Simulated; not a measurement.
Values for one crystal, relaxed and computed with DFT-PBE with PAW potentials; other levels are named.

* **Volume per atom**: 31.07 Å³
* **Band gap**: 1.04 eV (direct)
* **Formation energy from the elements (no fitted shifts)**: -1.24 eV/atom
* **Valence-band maximum**: at Γ
* **Conduction-band minimum**: at Γ

Problem. Which compound is it?
A) K3IO, anti-perovskite
B) TiPbO3, P4mm (Ti on 1b, Pb on 1a, O on 2c, O on 1b)
C) ZnO, zinc blende
D) RbCeSe2, R-3m (Rb on 3a, Ce on 3b, Se on 6c)

Solution. A, K3IO, anti-perovskite

Space group Pm-3m (anti-perovskite). The workflow started from a Materials Project entry (that database holds measured and hypothetical structures alike); the Crystallography Open Database files this formula in space group No. 221, but the cells were not matched. Whether it is the stable phase at ambient conditions was not checked. The PBE relaxation kept the symmetry of its start; whether a distortion lowers the energy is not shown. The references are the lowest solids computed at this level, not always the standard phases (solids in place of the gases). Scalar-relativistic: spin–orbit coupling is off unless named, which matters more the heavier the elements.

Potentials: the later of the program's two PAW sets.
